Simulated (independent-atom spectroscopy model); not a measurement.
# Electron backscattering and penetration of BaTiO₃

Material: BaTiO₃, density 6.02 g/cm³ (nominal value). Monte Carlo simulation with 6000 electron tracks, free-atom Dirac elastic cross sections and the Joy-Luo stopping power; no straggling, secondaries or channelling.

Beam tilt 45° from the normal.

| beam (keV) | backscatter coefficient | mean exit energy / beam energy | depth holding 99 % of tracks (nm) | median deposition depth (nm) | radius holding 90 % of exits (nm) |
| --- | --- | --- | --- | --- | --- |
| 2 | 0.39 | 0.69 | 40 | 10 | 23 |
| 25 | 0.43 | 0.74 | 2100 | 600 | 1300 |
| 30 | 0.43 | 0.75 | 2900 | 810 | 1700 |

Run: 1.9 s of CPU time on 1 thread of Intel(R) Xeon(R) Processor @ 2.60GHz (shared host), peak memory 0.87 GiB.
